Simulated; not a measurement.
# ¹¹⁹Sn Mössbauer parameters in SiC with Sn replacing C

Cell: a supercell of SiC (space group P6_3mc) built from a structure deposited in the COD, with the ions relaxed around the defect (PBE).

```cif
data_Si24SnC23
_symmetry_space_group_name_H-M 'P3m1'
_symmetry_Int_Tables_number 156
_cell_length_a 6.1900
_cell_length_b 6.1900
_cell_length_c 15.1700
_cell_angle_alpha 90.000
_cell_angle_beta 90.000
_cell_angle_gamma 120.000
loop_
_atom_site_label
_atom_site_type_symbol
_atom_site_symmetry_multiplicity
_atom_site_Wyckoff_symbol
_atom_site_fract_x
_atom_site_fract_y
_atom_site_fract_z
Si1 Si 1 a 0.0000 0.0000 0.1538
Si2 Si 3 d 0.0005 0.5002 0.1291
Si5 Si 1 a 0.0000 0.0000 0.6245
Si6 Si 3 d 0.9978 0.4989 0.6225
Si9 Si 3 d 0.1697 0.3394 0.2984
Si11 Si 1 c 0.6667 0.3333 0.2946
Si13 Si 3 d 0.3347 0.1673 0.7881
Si14 Si 1 b 0.3333 0.6667 0.7798
Si17 Si 3 d 0.2056 0.4113 0.9421
Si19 Si 1 c 0.6667 0.3333 0.9590
Si21 Si 3 d 0.3339 0.1669 0.4594
Si22 Si 1 b 0.3333 0.6667 0.4626
Sn Sn 1 a 0.0000 0.0000 0.0003
C26 C 3 d 0.9909 0.4955 0.0037
C29 C 1 a 0.0000 0.0000 0.4999
C30 C 3 d 0.9980 0.4990 0.4995
C33 C 3 d 0.1720 0.3440 0.1758
C35 C 1 c 0.6667 0.3333 0.1698
C37 C 3 d 0.3351 0.1676 0.6645
C38 C 1 b 0.3333 0.6667 0.6585
C41 C 3 d 0.1691 0.3383 0.8222
C43 C 1 c 0.6667 0.3333 0.8332
C45 C 3 d 0.3337 0.1668 0.3357
C46 C 1 b 0.3333 0.6667 0.3410
```

One atom of each set is listed.

All values are calculated (DFT, PBE, plane waves and PAW, scalar-relativistic, 420 eV cutoff, Γ-centred 4×4×2 k-points, Fermi–Dirac smearing 0.01 eV), not measured.

Isomer shifts (against SnO₂) follow from the electron density at the nucleus, δ = α(ρ − ρ₀), with α = 0.099 mm s⁻¹ a₀³ and ρ₀ = 183191.44 a₀⁻³ from a line fitted to 8 measured compounds at this level of theory (rms miss 0.12 mm/s). ΔE_Q = ½eQV_zz(1 + η²/3)^½ with Q = -0.132 b for the 23.9 keV state.

Question: Give the isomer shift and quadrupole splitting of each Sn site.

Answer: 

```json
{"site": "Sn", "atoms": "1", "first shell": "4 Si at 2.33–2.37 Å; also 12 C at 3.10–3.25 Å", "ρ − ρ₀ (a₀⁻³)": "22.0", "δ (mm/s)": "2.17", "ΔE_Q (mm/s)": "2.19", "η": "0.00"}
```

The shift of Sn is in the range of covalently or intermetallically bonded tin.

The run isn't spin-polarised, and a state with spin may lie lower. The defect repeats with the cell of 48 atoms, so it feels its images: sites between two images don't show the values beside a lone defect, and zeros or small values of η there can come from the images' arrangement. The relaxation keeps the site symmetry 3m of the start, so the impurity can move only along its axis; a distortion that would localise the partly filled state isn't explored. The defect cell has no gap above 0.1 eV on its mesh, so the values can hang on the smearing and the k-mesh. Without spin–orbit coupling (the program notes it for Sn) the gradients can shift by some per cent, and by up to a factor of two, as the program warns. The cell keeps the host's lattice, where the PBE pressure is 10 GPa.

Run time: the run behind this (48 atoms in its input) took 15 min (wall time) on one thread of Arm Neoverse V1, with a peak memory of 1.2 GiB. Launch command: `dft run input.yaml --threads 1 --pin off --max-ram 3072MiB --backend cpu --events-out ev --progress --plain --runs-dir out`. The machine was shared with other jobs. The program was a development build.
